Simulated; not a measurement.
BaNaF: competing structures

Theory: DFT PBE, scalar-relativistic, plane waves, PAW. Settings: cutoff 420 eV, Γ-centred meshes spaced at most about 0.3 Å⁻¹, and about 0.25 Å⁻¹ or finer for metals (2π included), Gaussian smearing. No spin polarisation.

Energies over the elements count from the elements' standard structures at the same level (F₂ as a molecule), with no fitted energy shifts.

These are static total energies at zero pressure. The comparison covers the computed candidates alone. For metals, differences of a few meV/atom aren't resolved. A magnetic state wasn't ruled out in cells without spin, among them P-6m2 at 39.5 Å³/atom, P4/nmm, P4/mmm at 54.2 Å³/atom, P6_3/mmc, P-6m2 at 33.6 Å³/atom and others.

Invented guesses were relaxed alike, and ends that match in structure were merged. ΔE counts from the first row. Coordination counts F atoms around Ba and Na (those within 1.25 times the shortest such distance or 1.15 times the sum of covalent radii, 1.27 where that leaves under three; a plus sign parts nearer from farther groups; the shortest distance is added where it exceeds 1.18 times the sum of covalent radii). The ends were matched against large subsets of the Crystallography Open Database and the Materials Project, so a missing match doesn't prove that a structure is unreported.

```csv
#,reached from,type and space group,atoms,Å³/atom,coordination,ΔE (meV/atom),gap on mesh (eV),in databases
1,HoCuSi type (P-6m2),P-6m2 (No. 187),3,39.5,"Ba 3, Na 6 from 4.3 Å",0,0.00,no match
2,SrHBr type (P4/nmm),P4/nmm (No. 129),6,30.6,"Ba 1+4, Na 4 from 4.9 Å",111,0.00,no match
3,random cell,P4/mmm (No. 123),3,54.2,"Ba 2, Na 8 from 4.8 Å",174,0.00,no match
4,NdSbPd type (P6_3/mmc),P6_3/mmc (No. 194),6,32.7,"Ba 6 from 4.2 Å, Na 3",394,0.00,no match
5,TbHSe type (P-6m2),P-6m2 (No. 187),3,33.6,"Ba 6 from 4.3 Å, Na 3",400,0.00,no match
6,TiOF type (P4/mmm),P4/mmm (No. 123),3,44.1,"Ba 8 from 4.5 Å, Na 2",682,0.00,no match
```

The lowest: Space group P-6m2 (No. 187), hexagonal, a = 4.434 Å, c = 6.966 Å. Around Na lie 6 F at 4.32 Å, 6 Ba at 4.32 Å and 6 Na at 4.43 Å; Ba has 3 F at 2.56 Å, 6 Na at 4.32 Å and 6 Ba at 4.43 Å; F is surrounded by 3 Ba at 2.56 Å and 6 Na at 4.32 Å. Its energy over the elements is −1.77 eV/atom. It lies below the elements, which doesn't yet make it stable against other compounds or structures. An observed structure of this formula, if there is one, may be missing.

Space group P-6m2 (No. 187). a = 4.434 Å, b = 4.434 Å, c = 6.966 Å, α = 90.00°, β = 90.00°, γ = 120.00°
| atom | site | symmetry | x | y | z |
| --- | --- | --- | --- | --- | --- |
| Na | 1a | -6m2 | 0.0000 | 0.0000 | 0.0000 |
| Ba | 1d | -6m2 | 0.3333 | 0.6667 | 0.5000 |
| F | 1f | -6m2 | 0.6667 | 0.3333 | 0.5000 |

The second: Space group P4/nmm (No. 129), tetragonal, a = 4.140 Å, c = 10.715 Å. Around Na lie 4 Na at 2.93 Å; Ba has 1 F at 2.57 Å, 4 F at 3.04 Å, 4 Ba at 4.14 Å, 4 Na at 4.20 Å and 4 Ba at 4.49 Å; around F lie 1 Ba at 2.57 Å and 4 Ba at 3.04 Å. Counting F atoms around Ba and Na, the first has Ba 3, Na 6 from 4.3 Å and the second has Ba 1+4, Na 4 from 4.9 Å. Cells relaxed within their symmetry can be saddle points. Some structure types and database cells were kept out of the candidates from the start, so a known form may be missing.
